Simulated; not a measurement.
Problem. Each is relaxed and computed with plane-wave PAW PBE. Which is the only one with a gap?
A. InAs, zinc blende
B. BeSe, zinc blende
C. GaSb, zinc blende
D. InSb, zinc blende

Solution. B, BeSe, zinc blende. BeSe: gap 2.67 eV (indirect); InAs, GaSb and InSb: no gap. That is PBE's well-known underestimate of gaps: in reality all three are narrow-gap semiconductors, not metals. All cells were relaxed under the symmetry of their starts (and spin orders); stability against distortions was not tested throughout. Scalar-relativistic: spin–orbit coupling is off unless named, which matters more the heavier the elements.

Potentials: the later of the program's two PAW sets.
